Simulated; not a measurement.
A comparison from first-principles data. A working magnet needs a large saturation polarisation and a Curie temperature well above its operating point.

The reference row is hcp Co. Operating temperature 300 K. The collinear order of each row was imposed and found stable against small rotations, which does not prove it the lowest.

Levels of theory: net moment, T_C, mean-field T_C: PBEsol, couplings at constrained moments, classical spins; volume per atom: cell as filed or relaxed beforehand, not relaxed at this level.

Magnetic states: fcc Ni ferromagnetic, as set for this run; CoPt ferromagnetic, as set for this run; MnSi ferromagnetic, as set for this run; hcp Co ferromagnetic, as set for this run. Cells under pressure at the level used (negative: too large): fcc Ni −2 GPa, CoPt −7 GPa, MnSi −2 GPa, hcp Co −6 GPa. Spin–orbit coupling is left out unless named.

Working rules: μ₀M_s = μ₀μ_B × moment/V = 11.65 T × moment/V; ceiling (μ₀M_s)²/4μ₀ = 198.9 × (μ₀M_s)²; reduced temperature by the Tyablikov value (over 1: not ordered).

```csv
crystal,net moment (μB/atom),V (Å³/atom),"T_C, Tyablikov (K)","T_C, mean field (K)",μ₀M_s (T),energy-product ceiling (kJ/m³),T/T_C
fcc Ni,0.61,10.49,490,590,1.151,260,0.61
CoPt (P4/mmm),1.12,13.36,650,880,0.977,190,0.46
MnSi (P2₁3),0.43,11.27,95,250,0.444,39,3.16
"hcp Co, reference",1.59,10.64,1400,1800,1.741,600,0.21
```

**Question.** In one row the value of «μ₀M_s (T)» was worked out wrongly and carried along the row. Which row, and what follows once it is corrected?

**Answer.** The row of fcc Ni shows 1.151. From its own inputs, μ₀M_s = 11.65 × 0.61/10.49 = 0.677 T. Carried on: energy-product ceiling: 198.9 × 0.677² = 91 kJ/m³. The other rows agree with the rules.

With the correction: Ranking by saturation polarisation, highest first: hcp Co (1.741 ± 0.072), CoPt (0.977 ± 0.040), fcc Ni (0.677 ± 0.028), MnSi (0.444 ± 0.018). The ± follows from allowances picked for this note (net moment 4 %, volume per atom 1 %), carried to first order and added in quadrature; ≈ joins neighbours closer than their two ± added in quadrature. 0 of the 3 others clearly beat the reference on this figure.

Moments are for 0 K. Mean field overestimates T_C; couplings of metals are not converged in the k mesh. The energy-product ceiling also needs a large anisotropy, which is not computed here. Rows were sampled with a lean to familiar crystals, related or not, whatever their agreement with measurement; tables with many equal figures were not kept. Limits of the draw: over 0.05 μB an atom. As a rule kept out of such tables: 4f compounds, cells found unstable in the tests at hand, cells close to a higher symmetry, and runs set to a pressure or over 12 % in volume from the crystal's fullest run.
